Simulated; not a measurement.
**Notes on CsHg**

```
Cs Hg
1.0
     2.68790    4.65558    0.00000
    -2.68790    4.65558    0.00000
     0.00000    0.00000    8.66637
Cs Hg
2 2
Direct
  0.33330 0.33340 0.38200
  0.66660 0.66670 0.88200
  0.33330 0.33340 0.00000
  0.66660 0.66670 0.50000
```

Single point with r2SCAN, no spin polarisation. Cutoff 500 eV, PAW datasets, 7×7×4 Γ-centred k mesh, fermi-dirac filling (width 0.1 eV).

- Forces: Nearly at rest: the largest force is 0.006 eV/Å.
- Electronic structure: It is a metal, with about 6.9 states/eV a cell as the mean within 0.25 eV of the Fermi level.
- Charges: Bader charges in e: Cs +0.60, Hg -0.60. In the mean Cs gives up most and Hg takes most.
- Formation energy: 0.24 eV an atom against the elements' usual phases (free molecules for gases, crystals otherwise, with no correction for O₂ or N₂), so at this geometry it isn't bound against them. Relaxing would lower it.
- Stress: The pressure is 3.5 GPa (compression positive), so with the atoms held at these fractions the cell would first expand.
- Contacts: Cs–Hg at 3.27 Å: least valence density 0.14 e/Å³ and ELF 0.10 there. These are pseudo-fields; inside the PAW spheres they differ from the all-electron ones.

Origin: a known structure type with other elements, at an estimated volume, so it need not be a known compound. Caveats: many states at the Fermi level without spin polarisation, so a magnetic state may lie lower.

Cost: the run behind this (4 atoms in its input) took 80 s (wall time) on one thread (processor not recorded). The program was a development build.
